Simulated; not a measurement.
Mg:
```
Mg
1.0
    3.18884     0.00000     0.00000
   -1.59442     2.76162     0.00000
    0.00000     0.00000     5.10781
Mg
2
Cartesian
  0.00000   1.84108   1.27695
  1.59442   0.92054   3.83086
```

Relaxed with PBEsol. Special points in fractions of this cell's reciprocal vectors: Γ (0.000, 0.000, 0.000); M (0.500, 0.000, 0.000); K (0.333, 0.333, 0.000); A (0.000, 0.000, 0.500); L (0.500, 0.000, 0.500); H (0.333, 0.333, 0.500).

Q: List the band energies nearest the Fermi level at these points for PBEsol (plane waves, PAW).

A: In eV from the Fermi level; about four levels below and three above (degenerate sets whole), none deeper than 8.9 eV; … stands for higher levels left out; points with the same levels are listed once.

| k | below | above |
|---|---|---|
| Γ | -7.01 -1.64 -1.11 | 10.90 10.90 11.03 11.03 |
| M | -2.21 -2.19 | 2.71 3.06 3.42 |
| K | -0.68 -0.65 -0.65 | 4.18 4.18 4.46 |
| A | -5.57 -5.57 | 5.30 5.30 … |
| L | -1.13 -1.13 -0.46 -0.46 | 8.04 8.04 … |
| H | – | 0.17 0.17 0.65 0.65 |

Space group P6_3/mmc (hcp (Mg type)). The PBEsol relaxation kept the symmetry of its start.

Potentials: the earlier of the program's two PAW sets. The files were generated under PBE; for other functionals the program regenerates the frozen cores, and for LDA and PBEsol the local potential too.
